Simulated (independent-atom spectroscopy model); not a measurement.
Calculated for a thin film: kinematic factor at the mean atomic weight, Rutherford cross section in the laboratory frame with L'Ecuyer screening, area = atoms × cross section. Energy loss, isotope splitting and nuclear resonances are left out, resolution is ideal, and atoms about as light as the ion give no peak. Conditions: 2.3 MeV ⁴He ions, scattering angle 165°.

Question: Which composition gives this spectrum?

```tsv
energy (keV)	relative intensity
842	16.7
1278	18.0
1551	29.0
2111	100.0
```

In this model the signal per atom, relative to the largest, is 0.0105 for the peak at 842, 0.0300 for the peak at 1278, 0.0725 for the peak at 1551, 1.00 for the peak at 2111.

A. Ca₂Al₇WO₃₂
B. Ca₄Al₆WO₁₆
C. Ca₂Al₄WO₁₇
D. Ca₂Al₈W₃O₁₆

Answer: B. Assignments: 842 O, 1278 Al, 1551 Ca, 2111 W. Intensity over signal per atom gives O 16.7/0.0105 ≈ 1600, Al 18.0/0.0300 ≈ 600, Ca 29.0/0.0725 ≈ 400, W 100.0/1.00 ≈ 100, in the ratio 16 : 6 : 4 : 1.
